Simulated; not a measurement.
CaS:
```
CaS
1.0
    0.00000     2.84790     2.84790
    2.84790     0.00000     2.84790
    2.84790     2.84790     0.00000
Ca S
1 1
Cartesian
  0.00000   0.00000   0.00000
  2.84790   2.84790   2.84790
```

Relaxed with r²SCAN. Independent-particle spectrum: no excitons, no local fields, no scissors shift; 0.1 eV broadening; ε₁ of the summed bands alone.

### Question
Tabulate the dielectric function from plane-wave PAW r²SCAN.

### Answer


| E (eV) | ε₁ xx | ε₂ xx |
|---|---|---|
| 0.0 | 4.83 | 0.00 |
| 0.5 | 4.85 | 0.00 |
| 1.0 | 4.92 | 0.00 |
| 1.5 | 5.06 | 0.00 |
| 2.0 | 5.26 | 0.00 |
| 2.5 | 5.59 | 0.00 |
| 3.0 | 6.14 | 0.00 |
| 3.5 | 7.45 | 0.02 |
| 4.0 | 8.08 | 2.66 |
| 4.5 | 7.46 | 3.91 |
| 5.0 | 6.44 | 4.67 |
| 5.5 | 5.98 | 5.70 |
| 6.0 | 4.84 | 6.24 |
| 6.5 | 4.00 | 6.74 |
| 7.0 | 1.79 | 6.74 |
| 7.5 | 1.78 | 6.40 |
| 8.0 | 0.86 | 6.53 |
| 8.5 | -1.63 | 6.42 |
| 9.0 | -1.96 | 3.82 |
| 9.5 | -1.54 | 3.49 |
| 10.0 | -1.71 | 2.12 |
| 10.5 | -0.55 | 1.13 |
| 11.0 | -0.02 | 1.64 |
| 11.5 | 0.06 | 1.67 |
| 12.0 | 0.03 | 2.42 |

### Question
From ε at 4.2 eV (xx: 7.77 + 3.20i), find n, k, the normal reflectivity and the absorption coefficient.

### Answer
n = 2.84, k = 0.563, R = 25 %, α = 2kE/ħc = 240000 cm⁻¹.

With all bands, ε∞ without local fields is 4.85. DFPT, with local fields, gives 4.59.

Space group Fm-3m (rock salt). The r²SCAN relaxation kept the symmetry of its start; phonons on a q-mesh show no instability.

Potentials: the later of the program's two PAW sets.
